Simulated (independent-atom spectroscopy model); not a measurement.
**X-ray reflectivity of Sn / Pt / Al₂O₃**

Model calculation of the specular X-ray reflectivity by Parratt recursion with Névot-Croce roughness and Henke factors; no beam divergence or background; θ is the grazing angle of incidence, not 2θ. Photon energy 8047.8 eV; layers from the top.

```
layer  density (g/cm³)  thickness (nm)  roughness of its top (nm)
   Sn             6.47            15.4                       0.78
   Pt            20.75            13.6                       0.75
Al₂O₃             3.95       substrate                        0.7
```

| θ (°) | log₁₀ R |
| --- | --- |
| 0.08 | -0.02 |
| 0.11 | -0.03 |
| 0.14 | -0.04 |
| 0.17 | -0.06 |
| 0.2 | -0.07 |
| 0.23 | -0.09 |
| 0.26 | -0.11 |
| 0.29 | -0.15 |
| 0.32 | -0.21 |
| 0.35 | -0.33 |
| 0.38 | -0.67 |
| 0.41 | -1.33 |
| 0.44 | -0.57 |
| 0.47 | -0.39 |
| 0.5 | -0.42 |
| 0.53 | -0.57 |
| 0.56 | -0.77 |
| 0.59 | -0.87 |
| 0.62 | -1.02 |
| 0.65 | -1.43 |
| 0.68 | -1.49 |
| 0.71 | -1.35 |
| 0.74 | -1.49 |
| 0.77 | -1.84 |
| 0.8 | -2.12 |
| 0.83 | -2.29 |
| 0.86 | -2.75 |
| 0.89 | -2.80 |
| 0.92 | -2.26 |
| 0.95 | -2.08 |
| 0.98 | -2.16 |
| 1.01 | -2.45 |
| 1.04 | -2.83 |
| 1.07 | -3.00 |
| 1.1 | -3.18 |
| 1.13 | -3.80 |
| 1.16 | -3.71 |
| 1.19 | -3.05 |
| 1.22 | -2.84 |
| 1.25 | -2.88 |
| 1.28 | -3.11 |
| 1.31 | -3.43 |
| 1.34 | -3.60 |
| 1.37 | -3.70 |
| 1.4 | -4.07 |
| 1.43 | -5.07 |
| 1.46 | -4.16 |
| 1.49 | -3.71 |
| 1.52 | -3.61 |
| 1.55 | -3.72 |
| 1.58 | -3.97 |
| 1.61 | -4.16 |
| 1.64 | -4.22 |
| 1.67 | -4.36 |
| 1.7 | -4.84 |
| 1.73 | -6.09 |
| 1.76 | -4.90 |
| 1.79 | -4.51 |
| 1.82 | -4.45 |
| 1.85 | -4.57 |

The reflectivity stays below one half from 0.35° on. Away from its ends the grid shows 6 minima deeper than 0.02 in log₁₀ R, and log₁₀ R is -4.6 at 1.85°.
